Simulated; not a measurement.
Consider the following.

TaS$_{2}$:
```
CELL_PARAMETERS angstrom
      3.29130     0.00000     0.00000
     -1.64565     2.85035     0.00000
      0.00000     0.00000     5.72365
ATOMIC_POSITIONS crystal
  Ta 0.00000 0.00000 0.00000
  S  0.66667 0.33333 0.73149
  S  0.33333 0.66667 0.26851
```

This is the LDA-relaxed structure.

Task: All from LDA (plane waves, PAW), unless another level is named. Give the bulk modulus (Birch–Murnaghan fit).

Result: 447 kbar.

Task: And the highest zone-centre frequency?

Result: 378 cm⁻¹.

Space group P-3m1 (CdI2 type). This is a known high-temperature phase of the composition, computed here at zero pressure and temperature. Symmetry was held in the LDA relaxation; whether a distortion lowers the energy is not shown. The run is not spin-polarised. A crystal of weakly bound layers computed without a dispersion correction: the cell and the soft elastic constants depend strongly on that. With an odd number of electrons in the cell and no spin polarisation, the count alone makes it a metal. As this level gives no gap, phonon frequencies hold no LO–TO term and depend on the k-mesh and smearing (Fermi–Dirac, 0.1 eV here). Spin–orbit coupling is left out wherever it is not named.

Potentials: the earlier of the program's two PAW sets. The files were generated under PBE; for other functionals the program regenerates the frozen cores, and for LDA and PBEsol the local potential too.
